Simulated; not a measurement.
# Run on TiFe (Pm-3m) — total moment held at 0.6 μB

Theory: DFT, PBE, all-electron PAW with datasets made for the crystal, scalar-relativistic.

Command: `dft run input.yaml --threads 1 --pin off --max-ram 3072MiB --backend cpu --events-out ev --progress --plain --runs-dir out`

```yaml
crystal:
  lattice:
    - [2.976, 0.0, 0.0]
    - [0.0, 2.976, 0.0]
    - [0.0, 0.0, 2.976]
  atoms:
    - { symbol: Ti, position: [0.5, 0.5, 0.5] }
    - { symbol: Fe, position: [0.0, 0.0, 0.0], spin: 0.6 }
magnetization:
  spin_polarized: true
  initial_magnetization: 0.6
  spin_locking: { lock_magnetization: hard }
kpoints:
  mp_grid: { grid: [13, 13, 13] }
scf:
  occupations: { method: fermi_dirac, width: 0.05 }
  lower_state_search: "off"
hamiltonian:
  xc: pbe
  pseudopotentials: { kind: all_electron, datasets: crystal }
output:
  forces: true
  stress: true
  eigenvalues: false
```

The program prints:

```
settings of this run that can trade accuracy for cost: output.eigenvalues: false. Do not mix this run's numbers with those of runs without the same settings; the input reference describes each key
hamiltonian.pseudopotentials.datasets: crystal makes datasets for this crystal and solves the spheres of its atoms anew in each pass: cutoff 280.0 eV, the density's 1120.0 eV; for an error of 0.50 meV an atom under PBE, 1.0 meV for the cell; an energy difference from a run of another recipe may be off by several times the error for the cell, under r2SCAN by more, where some 0.1 meV an atom stays a …
band count auto-derived: 21 (N_el = 28.0; filled up to band 15; 19 by the electrons, moments and atoms)
Engine: dft
Pseudopotentials: kind: all_electron
Pseudopotential: Ti, paw, valence charge 12, recommended cutoff 280 eV (normal), crystal/all_electron/pbe/scalar/gaussian/Ti, Koelling and Harmon's equation, gaussian nucleus
Pseudopotential: Fe, paw, valence charge 16, recommended cutoff 280 eV (normal), crystal/all_electron/pbe/scalar/gaussian/Fe, Koelling and Harmon's equation, gaussian nucleus
Functional definition: PBE
  parameter kappa = 0.804
  parameter beta = 0.06672455060314922
  exchange = pbe_x(kappa = kappa, mu = beta*pi^2/3)
  correlation = pbe_c(beta = beta)
Crystal: 2 atoms, lattice volume = 26.357 Å³
Basis set: ecut = 280 eV, 257 PW (Γ), exchange–correlation on 36×36×36 points (8 copies of the dense FFT grid, shifted against one another)
Bands: 21, of which v1, the nominal top of the filled ones, is band 14 counted from 1 (13 counted from 0)
Symmetry: 48 space group operations
Space group: Pm-3m (ITA 221), of the structure as read, at distance tolerance 3.0e-5 Å
Magnetic group: BNS 221.92 (UNI 1594), of the structure as read, at distance tolerance 3.0e-5 Å
k-points: 84 of 2197
Non-local potential: Ti, projectors of the file, l = 0: 2, l = 1: 2, l = 2: 2
Non-local potential: Fe, projectors of the file, l = 0: 2, l = 1: 2, l = 2: 2
PAW form: soft (Blöchl's): semilocal exchange-correlation on the pseudo side does not see the compensation charge
PAW one-centre angular grid: Ti, 590 points (default); XC on its mesh's 1927 points in the sphere
PAW one-centre angular grid: Fe, 590 points (default); XC on its mesh's 1915 points in the sphere
Initial density: superposition of atomic densities (chi_scale 0.1, normalization cell)
Starting moments: Σ|m| = 0.6 μB on 1 of 2 sites
Initial wavefunctions: pseudopotential atomic-orbital guess
Functional: x = pbe(κ = 0.804, μ = 0.2195149727645171), c = pbe(β = 0.06672455060314922)
iter 1 solved again at ethr=1.00e-1 eV; its pass at ethr=1.00e-1 eV (dr2=5.17e1 eV) is discarded
[...]
By the cutoff:   a pressure is off by up to 0.008 GPa (1.2 times the spheres' own share and the shells' term, over an atom's volume, and 0.004 GPa: a bound that held against runs at twice the plane waves)
Past the cutoffs: a stress includes 0.0016 GPa for waves and charges beyond them, in addition to the slope of what the spheres take
In the spheres:  the bands' charges fall short by 1.5e-6 e at most (sound up to 1e-3)
Fermi energy:    17.206545 (↑ 17.465480, ↓ 16.947611) eV
--- Per-component energies (eV) ---
  E_band       = -343.181922
  E_kinetic    = 247.040547
  E_local      = -1866.932086  (includes V_loc(G=0)·N_el)
  E_nonlocal   = -510.682770
  E_hartree    = 1003.089611
  E_xc         = -92.904638
  E_vxc        = -121.145849  (∫ρ·V_xc dr)
  E_paw        = -59125.279250  (= ΣΔE_a)
  E_vpaw       = -6065.894461  (= ΣTr[D̂ρ^β])
  E_ewald      = -3490.710198
  E_smearing   = -0.017394  (= −TS)
  E_closure    = 5968.246335  (closes the sum)
  Σ components = -57868.149843   (vs F -57868.149843, Δ=0.00e0)
  The terms above E_closure are by the made datasets' own strengths, without shells solved beside the bands.
--- Forces (eV/Å), atoms counted from 1 ---
  atom   1  Ti     0.00000000     0.00000000    -0.00000000
  atom   2  Fe    -0.00000000     0.00000000    -0.00000000
  max |Σ_I F_I| component: 3.35e-30 eV/Å
--- Stress (GPa, compression-positive) ---
       -0.672599       0.000000       0.000000
        0.000000      -0.672599       0.000000
        0.000000       0.000000      -0.672599
  P = ⅓ Tr σ = -0.6726 GPa (-6.726 kbar)
settings of this run that can trade accuracy for cost: output.eigenvalues: false. Do not mix this run's numbers with those of runs without the same settings; the input reference describes each key
```

Site moments (μB): Ti1 -0.29, Fe2 1.01. Cell moment 0.60 μB.

The magnetic group in the log treats spin as a scalar label, without spin–orbit coupling.

The runs typed with the search for lower states off end where their start leads. These are results for the start and cell typed. The real compound can order otherwise, in a larger cell, or not at all, since semilocal functionals at zero temperature often overstate magnetism.

It took 17 s on 1 thread of Arm Neoverse V2, on a shared host, peak memory 0.63 GiB.
